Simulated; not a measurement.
A run. Input:

Input:
```yaml
crystal:
  lattice:
    - [3.15584, 0.0, 0.0]
    - [0.0, 3.15584, 0.0]
    - [0.0, 0.0, 3.15584]
  atoms:
    - { symbol: Mo, position: [0.0, 0.0, 0.0] }
    - { symbol: W, position: [0.5, 0.5, 0.5] }
kpoints:
  mp_grid: { grid: [10, 10, 10] }
basis: { xc_grid: 2 }
hamiltonian:
  xc: pbe
  pseudopotentials: { kind: paw }
scf:
  occupations: { method: gaussian, width: 0.1 }
relax:
  f_tol: 0.02
  max_steps: 150
  cell: {}
output: { eigenvalues: true }
```

Output (shortened):

```
Pseudopotential: Mo, paw, valence charge 14
Pseudopotential: W, paw, valence charge 14
Functional definition: PBE
Crystal: 2 atoms, lattice volume = 31.430 Å³
Basis set: ecut = 420 eV, 619 PW (Γ), exchange–correlation on 48×48×48 points (8 copies of the dense FFT grid, shifted against one another)
Bands: 18, of which v1, the nominal top of the filled ones, is band 14 counted from 1 (13 counted from 0)
Symmetry: 48 space group operations
Space group: Pm-3m (ITA 221), of the structure as read, at distance tolerance 3.2e-5 Å
k-points: 56 of 1000
SCF iter   1: F=—  HF=-15340.859271 eV  |F-HF|=—  |Δ(HF+E_count)|=         —  Δρ=4.77e-3  dr2=1.31e-2  ethr=1.77e-3  ⟨swp⟩=5.0  Hψ=4247  notcnv=0
preconditioner: auto → none
SCF iter   2: F=—  HF=-15340.859605 eV  |F-HF|=—  |Δ(HF+E_count)|=   3.34e-4  Δρ=3.61e-3  dr2=8.00e-3  ethr=4.67e-5  ⟨swp⟩=1.3  Hψ=1488  notcnv=0
SCF iter   3: F=—  HF=-15340.858789 eV  |F-HF|=—  |Δ(HF+E_count)|=   8.16e-4  Δρ=6.04e-4  dr2=1.33e-4  ethr=2.86e-5  ⟨swp⟩=1.7  Hψ=1054  notcnv=0
SCF iter   4: F=—  HF=-15340.858781 eV  |F-HF|=—  |Δ(HF+E_count)|=   8.28e-6  Δρ=2.52e-4  dr2=2.22e-5  ethr=4.74e-7  ⟨swp⟩=2.7  Hψ=1733  notcnv=0
SCF iter   5: F=—  HF=-15340.858772 eV  |F-HF|=—  |Δ(HF+E_count)|=   9.03e-6  Δρ=4.37e-5  dr2=5.92e-7  ethr=7.93e-8  ⟨swp⟩=3.0  Hψ=1743  notcnv=0
SCF iter   6: F=-15340.858772 eV  HF=-15340.858772 eV  |F-HF|=1.36e-10  |Δ(HF+E_count)|=   1.18e-7  Δρ=5.52e-6  dr2=2.84e-9  ethr=3.57e-10  ⟨swp⟩=5.6  Hψ=4475  notcnv=0
SCF 1 converged in 6 iterations: F = -15340.858772 eV  dr2 = 2.84e-9
relax step   1: F+E_penalty+E_count = -15340.85877170 eV  Δ(F+E_penalty+E_count) = +0.000e0 eV  max|allowed force component| = 0.0 eV/Å  Δτ_max = 0.0000 Å  P = +4.551 GPa  Ω = 31.430 Å³  (6 SCF iters, dr2 threshold 1.00e-7 eV, accepted)
Crystal: 2 atoms, lattice volume = 33.175 Å³
iter 1 solved again at ethr=5.49e-5 eV; its pass at ethr=3.10e-3 eV (dr2=1.54e-2 eV) is discarded
SCF iter   1: F=—  HF=-15340.825892 eV  |F-HF|=—  |Δ(HF+E_count)|=         —  Δρ=5.02e-3  dr2=1.54e-2  ethr=5.49e-5  ⟨swp⟩=1.0  Hψ=5622  notcnv=0
preconditioner: auto → none
SCF iter   2: F=—  HF=-15340.824904 eV  |F-HF|=—  |Δ(HF+E_count)|=   9.89e-4  Δρ=2.21e-3  dr2=2.68e-3  ethr=5.49e-5  ⟨swp⟩=1.1  Hψ=1012  notcnv=0
SCF iter   3: F=—  HF=-15340.824758 eV  |F-HF|=—  |Δ(HF+E_count)|=   1.45e-4  Δρ=2.19e-4  dr2=1.15e-5  ethr=9.59e-6  ⟨swp⟩=1.6  Hψ=1049  notcnv=0
SCF iter   4: F=—  HF=-15340.824765 eV  |F-HF|=—  |Δ(HF+E_count)|=   6.21e-6  Δρ=3.97e-5  dr2=4.37e-7  ethr=4.11e-8  ⟨swp⟩=2.1  Hψ=1368  notcnv=0
iter 5 did not close the SCF: its close was put off for the readings that it lacked (scf_convergence_deferred on its scf_iter line)
SCF iter   5: F=-15340.824765 eV  HF=-15340.824765 eV  |F-HF|=1.59e-8  |Δ(HF+E_count)|=   5.50e-9  Δρ=8.64e-6  dr2=2.05e-8  ethr=1.56e-9  ⟨swp⟩=2.0  Hψ=1500  notcnv=0
SCF iter   6: F=-15340.824765 eV  HF=-15340.824765 eV  |F-HF|=2.00e-11  |Δ(HF+E_count)|=   3.83e-9  Δρ=9.98e-7  dr2=1.11e-10  ethr=7.32e-11  ⟨swp⟩=1.8  Hψ=3215  notcnv=0
SCF 2 converged in 6 iterations: F = -15340.824765 eV  dr2 = 1.11e-10
relax step   2: F+E_penalty+E_count = -15340.82476461 eV  Δ(F+E_penalty+E_count) = +3.401e-2 eV  max|allowed force component| = 0.0 eV/Å  Δτ_max = 0.0000 Å  P = -10.002 GPa  Ω = 33.175 Å³  energy of the carried Pulay correction = -6.679e-4 eV  (6 SCF iters, …
Crystal: 2 atoms, lattice volume = 31.956 Å³
iter 1 solved again at ethr=2.37e-5 eV; its pass at ethr=3.10e-3 eV (dr2=6.64e-3 eV) is discarded
SCF iter   1: F=—  HF=-15340.866002 eV  |F-HF|=—  |Δ(HF+E_count)|=         —  Δρ=3.40e-3  dr2=6.48e-3  ethr=2.37e-5  ⟨swp⟩=1.0  Hψ=5600  notcnv=0
preconditioner: auto → none
SCF iter   2: F=—  HF=-15340.865561 eV  |F-HF|=—  |Δ(HF+E_count)|=   4.41e-4  Δρ=1.49e-3  dr2=1.11e-3  ethr=2.32e-5  ⟨swp⟩=1.1  Hψ=1012  notcnv=0
SCF iter   3: F=—  HF=-15340.865496 eV  |F-HF|=—  |Δ(HF+E_count)|=   6.57e-5  Δρ=1.53e-4  dr2=6.11e-6  ethr=3.97e-6  ⟨swp⟩=1.5  Hψ=1042  notcnv=0
SCF iter   4: F=—  HF=-15340.865494 eV  |F-HF|=—  |Δ(HF+E_count)|=   1.21e-6  Δρ=2.73e-5  dr2=1.05e-7  ethr=2.18e-8  ⟨swp⟩=2.0  Hψ=1330  notcnv=0
SCF iter   5: F=—  HF=-15340.865495 eV  |F-HF|=—  |Δ(HF+E_count)|=   7.05e-7  Δρ=5.23e-6  dr2=6.72e-9  ethr=3.75e-10  ⟨swp⟩=2.1  Hψ=1561  notcnv=0
SCF iter   6: F=—  HF=-15340.865495 eV  |F-HF|=—  |Δ(HF+E_count)|=   1.18e-9  Δρ=4.41e-7  dr2=3.06e-11  ethr=2.40e-11  ⟨swp⟩=2.4  Hψ=1731  notcnv=0
SCF iter   7: F=-15340.865495 eV  HF=-15340.865495 eV  |F-HF|=5.46e-12  |Δ(HF+E_count)|=  5.46e-12  Δρ=7.64e-8  dr2=8.01e-13  ethr=1.00e-12  ⟨swp⟩=5.5  Hψ=3990  notcnv=0
SCF 3 converged in 7 iterations: F = -15340.865495 eV  dr2 = 8.01e-13
relax step   3: F+E_penalty+E_count = -15340.86549513 eV  Δ(F+E_penalty+E_count) = -6.723e-3 eV  max|allowed force component| = 0.0 eV/Å  Δτ_max = 0.0000 Å  P = -0.262 GPa  Ω = 31.956 Å³  energy of the carried Pulay correction = -2.050e-4 eV  (7 SCF iters, accepted)
Crystal: 2 atoms, lattice volume = 31.927 Å³
iter 1 solved again at ethr=1.49e-8 eV; its pass at ethr=3.10e-3 eV (dr2=4.16e-6 eV) is discarded
SCF iter   1: F=—  HF=-15340.865532 eV  |F-HF|=—  |Δ(HF+E_count)|=         —  Δρ=8.12e-5  dr2=3.73e-6  ethr=1.49e-8  ⟨swp⟩=2.0  Hψ=5442  notcnv=0
preconditioner: auto → none
SCF iter   2: F=—  HF=-15340.865531 eV  |F-HF|=—  |Δ(HF+E_count)|=   8.79e-7  Δρ=3.51e-5  dr2=6.03e-7  ethr=1.33e-8  ⟨swp⟩=1.1  Hψ=1015  notcnv=0
iter 3 did not close the SCF: its close was put off for the readings that it lacked (scf_convergence_deferred on its scf_iter line)
SCF iter   3: F=-15340.865531 eV  HF=-15340.865531 eV  |F-HF|=9.54e-9  |Δ(HF+E_count)|=   4.00e-8  Δρ=5.03e-6  dr2=1.20e-8  ethr=2.15e-9  ⟨swp⟩=1.4  Hψ=1030  notcnv=0
iter 4 did not close the SCF: its close was put off for the readings that it lacked (scf_convergence_deferred on its scf_iter line)
SCF iter   4: F=-15340.865531 eV  HF=-15340.865531 eV  |F-HF|=4.91e-11  |Δ(HF+E_count)|=   1.18e-9  Δρ=8.39e-7  dr2=1.33e-10  ethr=4.27e-11  ⟨swp⟩=1.8  Hψ=1074  notcnv=0
iter 5 did not close the SCF: its close was put off for the readings that it lacked (scf_convergence_deferred on its scf_iter line)
SCF iter   5: F=-15340.865531 eV  HF=-15340.865531 eV  |F-HF|=1.27e-11  |Δ(HF+E_count)|=  3.64e-12  Δρ=2.76e-7  dr2=1.56e-11  ethr=1.00e-12  ⟨swp⟩=2.2  Hψ=1549  notcnv=0
SCF iter   6: F=-15340.865531 eV  HF=-15340.865531 eV  |F-HF|=0.00e0  |Δ(HF+E_count)|=  1.09e-11  Δρ=4.78e-8  dr2=5.74e-13  ethr=1.00e-12  ⟨swp⟩=1.0  Hψ=2240  notcnv=0
SCF 4 converged in 6 iterations: F = -15340.865531 eV  dr2 = 5.74e-13
relax step   4: F+E_penalty+E_count = -15340.86553061 eV  Δ(F+E_penalty+E_count) = -3.548e-5 eV  max|allowed force component| = 0.0 eV/Å  Δτ_max = 0.0000 Å  P = -0.006 GPa  Ω = 31.927 Å³  energy of the carried Pulay correction = -1.938e-4 eV  (6 SCF iters, …
Crystal: 2 atoms, lattice volume = 31.927 Å³
iter 1 solved again at ethr=2.75e-8 eV; its pass at ethr=3.10e-3 eV (dr2=7.70e-6 eV) is discarded
SCF iter   1: F=—  HF=-15340.865725 eV  |F-HF|=—  |Δ(HF+E_count)|=         —  Δρ=4.20e-5  dr2=8.13e-8  ethr=2.75e-8  ⟨swp⟩=3.2  Hψ=7254  notcnv=0
preconditioner: auto → none
SCF iter   2: F=—  HF=-15340.865724 eV  |F-HF|=—  |Δ(HF+E_count)|=   8.29e-7  Δρ=2.02e-5  dr2=1.69e-8  ethr=2.90e-10  ⟨swp⟩=2.8  Hψ=1847  notcnv=0
SCF iter   3: F=—  HF=-15340.865724 eV  |F-HF|=—  |Δ(HF+E_count)|=   9.98e-9  Δρ=1.67e-6  dr2=3.10e-10  ethr=6.05e-11  ⟨swp⟩=2.8  Hψ=1837  notcnv=0
SCF iter   4: F=—  HF=-15340.865724 eV  |F-HF|=—  |Δ(HF+E_count)|=  9.28e-11  Δρ=4.51e-7  dr2=2.41e-11  ethr=1.11e-12  ⟨swp⟩=2.0  Hψ=1736  notcnv=0
iter 5 did not close the SCF: its close was put off for the readings that it lacked (scf_convergence_deferred on its scf_iter line)
SCF iter   5: F=-15340.865724 eV  HF=-15340.865724 eV  |F-HF|=3.64e-12  |Δ(HF+E_count)|=  7.28e-12  Δρ=6.98e-8  dr2=4.53e-13  ethr=1.00e-12  ⟨swp⟩=1.0  Hψ=1008  notcnv=0
iter 6 did not close the SCF: its close was put off for the readings that it lacked (scf_convergence_deferred on its scf_iter line)
SCF iter   6: F=-15340.865724 eV  HF=-15340.865724 eV  |F-HF|=9.09e-12  |Δ(HF+E_count)|=  1.09e-11  Δρ=1.03e-8  dr2=1.81e-14  ethr=1.00e-12  ⟨swp⟩=1.0  Hψ=1008  notcnv=0
iter 7 did not close the SCF: its close was put off for the readings that it lacked (scf_convergence_deferred on its scf_iter line)
SCF iter   7: F=-15340.865724 eV  HF=-15340.865724 eV  |F-HF|=3.64e-12  |Δ(HF+E_count)|=    0.00e0  Δρ=5.93e-10  dr2=6.50e-17  ethr=1.00e-12  ⟨swp⟩=1.0  Hψ=1008  notcnv=0
iter 8 did not close the SCF: its close was put off for the readings that it lacked (scf_convergence_deferred on its scf_iter line)
SCF iter   8: F=-15340.865724 eV  HF=-15340.865724 eV  |F-HF|=3.64e-12  |Δ(HF+E_count)|=  3.64e-12  Δρ=2.23e-10  dr2=1.17e-17  ethr=1.00e-12  ⟨swp⟩=1.0  Hψ=1008  notcnv=0
SCF iter   9: F=-15340.865724 eV  HF=-15340.865724 eV  |F-HF|=1.82e-12  |Δ(HF+E_count)|=  7.28e-12  Δρ=7.62e-11  dr2=8.53e-19  ethr=1.00e-12  ⟨swp⟩=1.8  Hψ=2313  notcnv=0
SCF 5 converged in 9 iterations: F = -15340.865724 eV  dr2 = 8.53e-19
relax step   5: F+E_penalty+E_count = -15340.86572442 eV  Δ(F+E_penalty+E_count) = -1.938e-4 eV  max|allowed force component| = 0.0 eV/Å  Δτ_max = 0.0000 Å  P = -0.008 GPa  Ω = 31.927 Å³  stress off target by 8.33e-3 GPa  SCF on the basis re-selected at this …
basis re-selected at this cell: Δ(F+E_penalty+E_count) = -1.938e-4 eV, ΔP = -0.002 GPa vs the last step
the relaxation is at rest under the 48 symmetry operations that the run kept from its start: a minimum is not shown …
SCF converged after 9 iterations
Stability not checked: this state was not tested for a lower state beside it, because too few of the mixer's solves of this state at the end of the SCF gave a …
Free energy (F): -15340.865724 eV
Harris-Foulkes:  -15340.865724 eV  (|F-HF|=1.82e-12)
Internal energy: -15340.860843 eV  (E = F + TS)
E sigma→0 (E₀):  -15340.863284 eV
Entropy (-TS):   -0.004882 eV (-2.441 meV/atom)
Fermi energy:    21.521053 eV
--- Per-component energies (eV) ---
  E_band       = -145.728729
  E_kinetic    = 889.712499
  E_local      = -1401.744982  (includes V_loc(G=0)·N_el)
  E_nonlocal   = 142.734320
  E_hartree    = 479.818591
  E_xc         = -450.245338
  E_vxc        = -467.573056  (∫ρ·V_xc dr)
  E_paw        = -11763.460611  (= ΣΔE_a)
  E_vpaw       = -268.494672  (= ΣTr[D̂ρ^β])
  E_aug_tail   = -0.000021  (compensation charges beyond the density's cutoff)
  E_ewald      = -3237.675300
  E_smearing   = -0.004882  (= −TS)
  E_closure    =  0.000000  (closes the sum)
  Σ components = -15340.865724   (vs F -15340.865724, Δ=0.00e0)
  [band-id]    e_kinetic+e_local+e_nonlocal+2·e_hartree+e_vxc+e_vpaw+e_augmentation_tail = -145.728729   (vs E_band -145.728729, Δ=-2.45e-8)
--- Forces (eV/Å), atoms counted from 1 ---
  atom   1  Mo     0.00000000     0.00000000     0.00000000
  atom   2  W      0.00000000     0.00000000     0.00000000
  max |Σ_I F_I| component: 0.0 eV/Å
--- Stress (GPa, compression-positive) ---
       -0.008332       0.000000       0.000000
        0.000000      -0.008332       0.000000
        0.000000       0.000000      -0.008332
  P = ⅓ Tr σ = -0.0083 GPa (-0.083 kbar)
--- Band table (eV; the first three rows and the last of 56) ---
  k-point 0: bands = ["-52.6015", "-39.4764", "-16.8002", "-16.8002", "-16.8002", "-13.4003", "-13.4003", "-13.4003", "13.0942", "15.9952", "15.9952", "20.2352", "20.2352", "20.2352", "23.4292", "23.4292", "25.9951", "25.9951"]
  k-point 1: bands = ["-52.6006", "-39.4750", "-16.8160", "-16.7939", "-16.7939", "-13.4319", "-13.4052", "-13.4052", "13.3221", "16.1155", "16.1834", "20.2171", "20.2171", "20.3373", "23.1088", "23.5407", "25.2476", "25.2476"]
  k-point 2: bands = ["-52.5982", "-39.4713", "-16.8571", "-16.7772", "-16.7772", "-13.5141", "-13.4181", "-13.4181", "13.9711", "16.4737", "16.6832", "20.1977", "20.1977", "20.6398", "22.2700", "23.8474", "23.9296", "23.9296"]
  k-point 55: bands = ["-52.5748", "-39.4217", "-16.9301", "-16.9301", "-16.9301", "-13.6759", "-13.6759", "-13.6759", "18.6918", "18.6918", "18.6918", "18.8435", "18.8435", "18.8435", "23.9112", "23.9112", "24.7576", "24.7576"]
--- Relaxed structure (4 steps of the walk, 3 accepted, 1 SCFs on fresh bases) ---
  F+E_penalty+E_count = -15340.86572442 eV   max|allowed force component| = 0.0 eV/Å   (the final SCF, on the basis selected at the relaxed cell)
  cell:  # Å, volume = 31.9267 Å³
    - [3.172374824487119, 0.0, 0.0]
    - [0.0, 3.172374824487119, 0.0]
    - [0.0, 0.0, 3.172374824487119]
  atoms:
    - { symbol: Mo, position: [-3.70027859546327e-47, -1.734505591623408e-48, -5.203516774870224e-48] }
    - { symbol: W, position: [0.49999999999999994, 0.49999999999999994, 0.49999999999999994] }
```

Cost: about 8 core-seconds (a rough figure) on shared cores.

The start of the workflow was typed in or built on a structure type; neither database checked (COD, Materials Project) lists it. Its standing as an ambient phase is unchecked. Symmetry was held in the PBE relaxation; its stability against distortions is not shown here. No spin polarisation was allowed. Scalar-relativistic: spin–orbit coupling is off unless named, which matters more the heavier the elements.

Potentials: the later of the program's two PAW sets.

The program is a plane-wave DFT code.
